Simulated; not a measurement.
CeCu$_{2}$SiGe:
```
CELL_PARAMETERS angstrom
     -2.05200     2.05200     4.94617
      2.05200    -2.05200     4.94617
      2.05200     2.05200    -4.94617
ATOMIC_POSITIONS crystal
  Ce 0.00154 0.00154 0.00000
  Si 0.62546 0.62546 0.00000
  Cu 0.74580 0.24580 0.50000
  Cu 0.24580 0.74580 0.50000
  Ge 0.38140 0.38140 0.00000
```

Relaxed with r²SCAN.

Question: Which orbitals make up the states near the Fermi level in DFT-r²SCAN with PAW potentials?

Answer: Within 0.5 eV of the Fermi level: Ce 4f 90 %. Projections are on Löwdin-orthogonalised atomic valence shells; empty p or d shells of many metals are not among them.

Question: Tabulate the density of states.

Answer: States/eV per cell of 5 atoms, in 0.25 eV bins, energy from the Fermi level.

```tsv
E (eV)	total	Cu 3d	Ce 4f	Ce 5d
-7.85	0.87	0.14	0.01	0.06
-7.60	0.05	0.01	0.00	0.00
-7.35	0.00	0.00	0.00	0.00
-7.10	0.00	0.00	0.00	0.00
-6.85	0.00	0.00	0.00	0.00
-6.60	0.00	0.00	0.00	0.00
-6.35	0.05	0.01	0.00	0.01
-6.10	0.80	0.18	0.00	0.09
-5.85	2.75	0.63	0.01	0.24
-5.60	2.61	0.73	0.01	0.19
-5.35	2.68	0.95	0.01	0.17
-5.10	2.60	1.18	0.01	0.13
-4.85	2.86	1.68	0.01	0.14
-4.60	6.95	4.94	0.02	0.29
-4.35	7.72	5.75	0.03	0.32
-4.10	15.04	12.56	0.05	0.46
-3.85	12.68	11.10	0.04	0.30
-3.60	17.50	16.30	0.06	0.25
-3.35	10.06	9.04	0.03	0.11
-3.10	2.32	1.72	0.02	0.10
-2.85	1.28	0.76	0.01	0.12
-2.60	2.74	1.19	0.04	0.34
-2.35	4.61	2.24	0.06	0.57
-2.10	3.45	1.20	0.07	0.46
-1.85	4.05	1.19	0.10	0.66
-1.60	4.14	1.13	0.13	0.92
-1.35	2.87	0.65	0.17	0.75
-1.10	2.11	0.38	0.22	0.58
-0.85	2.08	0.33	0.35	0.53
-0.60	2.10	0.27	0.57	0.46
-0.35	1.75	0.18	0.71	0.31
-0.10	2.52	0.14	1.71	0.24
0.15	15.58	0.18	14.25	0.52
0.40	32.71	0.26	30.72	0.89
0.65	4.52	0.12	3.40	0.55
0.90	1.41	0.07	0.66	0.35
1.15	0.97	0.06	0.30	0.29
1.40	1.61	0.11	0.33	0.53
1.65	2.69	0.20	0.46	0.81
```

Space group I4mm. The first step of the workflow began from a Materials Project structure, measured or hypothetical; the Crystallography Open Database copy checked does not list it. Its standing as an ambient phase is unchecked. The r²SCAN relaxation kept the symmetry of its start; whether a distortion lowers the energy is not shown. The run is not spin-polarised. The 4f shell is in the valence. No Hubbard U is applied. Spin–orbit coupling is left out wherever it is not named.

Potentials: the later of the program's two PAW sets.
